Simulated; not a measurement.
## PtS2, one structure, two calculations

Cell: an entry of the Crystallography Open Database (COD), its atoms then relaxed with PBE in this cell.

```cif
data_structure
_symmetry_space_group_name_H-M 'P 1'
_symmetry_Int_Tables_number 1
_cell_length_a 3.5432
_cell_length_b 3.5432
_cell_length_c 5.0388
_cell_angle_alpha 90.000
_cell_angle_beta 90.000
_cell_angle_gamma 120.000
_cell_volume 54.78
loop_
_atom_site_label
_atom_site_type_symbol
_atom_site_fract_x
_atom_site_fract_y
_atom_site_fract_z
_atom_site_occupancy
Pt1 Pt 0.00000 0.00000 0.00000 1
S2 S 0.33333 0.66667 0.24490 1
S3 S 0.66667 0.33333 0.75510 1
```

Atom numbers follow the list; atoms alike are taken as one site, whose name carries the number of the first.

First run. All values are calculated (DFT, PBE, plane waves and PAW, scalar-relativistic, 420 eV cutoff, Γ-centred 9×9×6 k-points, Fermi–Dirac smearing 0.02 eV), not measured.

```
site  atom  V_zz (10²¹ V/m²)     η
  Pt     1              9.08  0.00
   S     2             -5.05  0.00
```

Second run. The same atoms and settings, except that the functional is r2SCAN and the cutoff is 500 eV.

Q: What does the second run give?

A: 

| site | atom | V_zz | η | change of V_zz |
| --- | --- | --- | --- | --- |
| Pt | 1 | 9.14 | 0.00 | +0.06 |
| S | 2 | -5.57 | 0.00 | -0.52 |

The largest change of V_zz is on S, from -5.05 to -5.57. In per cent, |V_zz| changes by +1 on Pt, +10 on S (all sites that start above 0.5).

Spin–orbit coupling is left out, which by the program's warning shifts gradients at and beside heavy atoms such as Pt by some per cent, and by up to a factor of two.
For the first run: At this cell the principal stresses reach 5 GPa in size with PBE, which can matter for small gradients.
For the second run: With these PAW files V_zz is typically within 2 to 3 % of all-electron values, but misses above 10 % occur on Pt.

Cost: of two timed runs behind this (inputs of 3 atoms), the shorter took 23 s of wall time and the longer 26 s, on one thread of Arm Neoverse N1. Launch command: `dft run input.yaml --threads 1 --pin off --max-ram 3072MiB --backend cpu --events-out ev --progress --plain --runs-dir out`. The hosts were shared, and the program was a development build.
